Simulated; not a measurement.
# BaZn$_{2}$P$_{2}$: vacancy hop by nudged elastic band

Launch command:

```bash
dft run input.yaml --threads 4 --pin off --max-ram 8192MiB --backend cpu --events-out ev --progress --plain --runs-dir out
```

Input:

```yaml
crystal:
  lattice:
    - [0.0, 8.072028, 0.0]
    - [8.072028, 0.0, 0.0]
    - [2.018007, 2.018007, -6.642]
  atoms:
    - { symbol: Ba, position: [0.00272125, 0.00430728, -0.00611056] }
    - { symbol: P, position: [0.18041416, 0.1796048, 0.27622504] }
    - { symbol: P, position: [0.31660658, 0.31887316, 0.71794877] }
    - { symbol: Zn, position: [0.37431386, 0.12455834, 0.49874992] }
    - { symbol: Ba, position: [-0.00141527, 0.49644485, 0.00350577] }
    - { symbol: P, position: [0.18148175, 0.68084568, 0.27597742] }
    - { symbol: P, position: [0.3201498, 0.81152418, 0.71868535] }
    - { symbol: Zn, position: [0.37547727, 0.62476134, 0.500462] }
    - { symbol: Zn, position: [0.123408, 0.87100857, 0.50527219] }
    - { symbol: Ba, position: [0.49806379, -0.00161677, 0.00121077] }
    - { symbol: P, position: [0.68296908, 0.17634583, 0.27920216] }
    - { symbol: P, position: [0.82032592, 0.31311116, 0.72635374] }
    - { symbol: Zn, position: [0.87497889, 0.12311561, 0.49994468] }
    - { symbol: Zn, position: [0.62659374, 0.37849238, 0.49765493] }
    - { symbol: Ba, position: [0.50101069, 0.49750638, -0.00097674] }
    - { symbol: P, position: [0.6791833, 0.68042987, 0.28267276] }
    - { symbol: P, position: [0.82105065, 0.8224412, 0.72571954] }
    - { symbol: Zn, position: [0.87194494, 0.62399785, 0.49587734] }
    - { symbol: Zn, position: [0.62445186, 0.87439784, 0.50026302] }
kpoints:
  mp_grid: { grid: [2, 2, 2] }
magnetization:
  spin_polarized: false
scf:
  occupations: { method: fermi_dirac, width: 0.05 }
hamiltonian:
  pseudopotentials: { kind: paw }
  xc: pbe
basis:
  ecutwfc: 420
neb:
  images: 3
  relax_end_points: true
  climbing: true
  f_tol: 0.1
  max_iterations: 40
  order_check: false
  final_atoms:
    - { symbol: Ba, position: [0.00272125, 0.00430728, -0.00611056] }
    - { symbol: P, position: [0.18041416, 0.1796048, 0.27622504] }
    - { symbol: P, position: [0.31660658, 0.31887316, 0.71794877] }
    - { symbol: Zn, position: [0.37431386, 0.12455834, 0.49874992] }
    - { symbol: Ba, position: [-0.00141527, 0.49644485, 0.00350577] }
    - { symbol: P, position: [0.18148175, 0.68084568, 0.27597742] }
    - { symbol: P, position: [0.3201498, 0.81152418, 0.71868535] }
    - { symbol: Zn, position: [0.12582901, 0.37764181, 0.50039903] }
    - { symbol: Zn, position: [0.123408, 0.87100857, 0.50527219] }
    - { symbol: Ba, position: [0.49806379, -0.00161677, 0.00121077] }
    - { symbol: P, position: [0.68296908, 0.17634583, 0.27920216] }
    - { symbol: P, position: [0.82032592, 0.31311116, 0.72635374] }
    - { symbol: Zn, position: [0.87497889, 0.12311561, 0.49994468] }
    - { symbol: Zn, position: [0.62659374, 0.37849238, 0.49765493] }
    - { symbol: Ba, position: [0.50101069, 0.49750638, -0.00097674] }
    - { symbol: P, position: [0.6791833, 0.68042987, 0.28267276] }
    - { symbol: P, position: [0.82105065, 0.8224412, 0.72571954] }
    - { symbol: Zn, position: [0.87194494, 0.62399785, 0.49587734] }
    - { symbol: Zn, position: [0.62445186, 0.87439784, 0.50026302] }
```

Origin of the cell: a database entry, scaled a little.

The cell is 2×2×1 cells of BaZn2P2 with one Zn taken out; atom 8 (Zn) hops into the empty site, 2.84 Å away before the end points are relaxed. All atoms were shaken by about 0.02 Å first.

Output (shortened):

```
SCF iter   1: F=—  HF=-53088.291670 eV  Δρ=2.29e-3  dr2=8.37e-2  defer=50
SCF iter   2: F=—  HF=-53088.278686 eV  Δρ=1.27e-3  dr2=2.85e-2  defer=77
SCF iter   3: F=—  HF=-53088.274730 eV  Δρ=5.77e-4  dr2=3.23e-3  defer=77
[… 4 lines left out …]
SCF iter   8: F=—  HF=-53088.274204 eV  Δρ=1.85e-5  dr2=1.79e-6  defer=81
SCF iter   9: F=—  HF=-53088.274204 eV  Δρ=1.03e-5  dr2=4.59e-7  defer=81
SCF iter  10: F=-53088.274203 eV  HF=-53088.274203 eV  Δρ=2.95e-6  dr2=9.08e-8
NEB iter   1: max|band force component| = 2.102e0 eV/Å  barrier→ = 0.9866 eV  barrier← = 0.9868 eV  Δτ_max = 0.1365 Å  (62 SCF iters)
NEB iter   2: max|band force component| = 4.578e-1 eV/Å  barrier→ = 0.5211 eV  barrier← = 0.5212 eV  CI = image 2  Δτ_max = 0.0474 Å  (30 SCF iters)
NEB iter   3: max|band force component| = 1.276e-1 eV/Å  barrier→ = 0.4893 eV  barrier← = 0.4894 eV  CI = image 2  Δτ_max = 0.0306 Å  (27 SCF iters)
NEB iter   4: max|band force component| = 2.987e-2 eV/Å  barrier→ = 0.4813 eV  barrier← = 0.4815 eV  CI = image 2  Δτ_max = 0.0000 Å  (27 SCF iters)
--- NEB band (5 images, 4 band iterations, 146 SCF iterations, 66 more in tests of the images' electronic states and relaxations of end points) ---
  forward barrier  = 0.481299 eV
  backward barrier = 0.481470 eV
  lagrangian_above_aufbau_ev (what the smearing adds, to first order; not taken off the barriers): saddle image -0.068985 eV, end points -0.054576 and -0.055946 eV
  climbing image's point = of an order that was not read
  energies are F+E_penalty+E_count in eV, relative to image 0
  image     s (Å)  Δ vs image 0  max|band force component| (eV/Å)
      0    0.0000      0.000000                                 —
      1    0.6621      0.251225                          2.987e-2
  *   2    1.3244      0.481299                          1.741e-2
      3    1.9829      0.253295                          2.943e-2
      4    2.6413     -0.000171                                 —
```

The converged band:

```json
{"image": "0", "path over all atoms (Å)": "0.00", "ΔF (eV)": "0.000", "Zn x": "5.93", "y": "3.92", "z (Å)": "-3.32"}
{"image": "1", "path over all atoms (Å)": "0.66", "ΔF (eV)": "0.251", "Zn x": "5.51", "y": "3.49", "z (Å)": "-3.33"}
{"image": "2", "path over all atoms (Å)": "1.32", "ΔF (eV)": "0.481", "Zn x": "5.04", "y": "3.03", "z (Å)": "-3.32"}
{"image": "3", "path over all atoms (Å)": "1.98", "ΔF (eV)": "0.253", "Zn x": "4.56", "y": "2.56", "z (Å)": "-3.31"}
{"image": "4", "path over all atoms (Å)": "2.64", "ΔF (eV)": "0.000", "Zn x": "4.14", "y": "2.14", "z (Å)": "-3.32"}
```

Highest image (2), forces in eV/Å:

```xyz
19
Lattice="0.000 8.072 0.000 8.072 0.000 0.000 2.018 2.018 -6.642" Properties=species:S:1:pos:R:3:forces:R:3 pbc="T T T" image=2
Ba   -0.006   -0.023    0.010   -0.008    0.000    0.000
P     2.039    2.061   -1.874    0.017    0.001    0.007
P     3.925    4.107   -4.940   -0.014   -0.012    0.012
Zn    2.031    3.977   -3.389   -0.001    0.015   -0.009
Ba    4.034   -0.026   -0.078   -0.004    0.000   -0.012
P     6.146    1.946   -1.701    0.014    0.012   -0.012
P     8.031    3.991   -4.767   -0.017   -0.001   -0.007
Zn    5.035    3.026   -3.321    0.000    0.000    0.000
Zn    8.038    2.076   -3.253    0.001   -0.014    0.010
Ba   -0.014    4.058   -0.009    0.008    0.000   -0.001
P     2.005    6.056   -1.959   -0.012    0.003   -0.005
P     4.067    8.082   -4.779    0.011   -0.004    0.000
Zn    2.126    8.184   -3.324   -0.004    0.001   -0.004
Zn    4.090    6.014   -3.391   -0.013   -0.002   -0.003
Ba    4.018    4.061    0.078    0.004    0.000    0.012
P     6.003    6.043   -1.862   -0.011    0.004    0.000
P     8.065    8.069   -4.682    0.011   -0.003    0.005
Zn    5.980    8.111   -3.249    0.014    0.002    0.003
Zn    7.944    5.941   -3.317    0.004   -0.001    0.004
```

Barrier of this path: 0.48 eV forwards, 0.48 eV backwards, after 4 band iterations.

Caveats: the k mesh is coarse if the cell is a metal; a small cell with a neutral vacancy and no spin, whose shape can make like sites unlike; the cell is held at a rescaled volume, and strain moves barriers; the hop was drawn among near neighbours and need not be the easiest path; few images and a loose tolerance, and neither the top nor the ends were tested for their order.

Time: 3 min on 4 threads of Arm Neoverse V1, on a shared host, peak memory 2.2 GiB, from the program's own first density.
